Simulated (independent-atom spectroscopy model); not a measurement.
## Angle-resolved photoemission from 1.3 nm Bi₂Se₃ on MgO

Model calculation of the angle-resolved photoelectron peak ratio of a uniform film on a substrate, with effective attenuation lengths from TPP-2M inelastic mean free paths (nominal band gaps) corrected for elastic scattering by the single-scattering albedo, Dirac-Hartree-Slater cross sections, magic-angle geometry in the dipole approximation. Angles are from the surface normal. Film Bi₂Se₃ (6.61 g/cm³) on MgO (3.58 g/cm³), photon energy 1486.7 eV, peaks Bi 4f7/2 (film) and Mg 1s (substrate).

Attenuation lengths: 2.27 nm for the film peak in the film, 0.584 nm for the substrate peak in the film and 0.545 nm in the substrate.

The ratio is R = R∞·[1 − exp(−d/(L_f cos θ))]/exp(−d/(L_s cos θ)), with L_f and L_s the first two lengths and R∞ = 1.135 the ratio of the bulk signals, which holds the third.

```csv
emission angle (°),film/substrate ratio
0,4.60
10,4.81
20,5.55
30,7.20
40,11.0
45,14.7
50,21.4
55,34.9
```
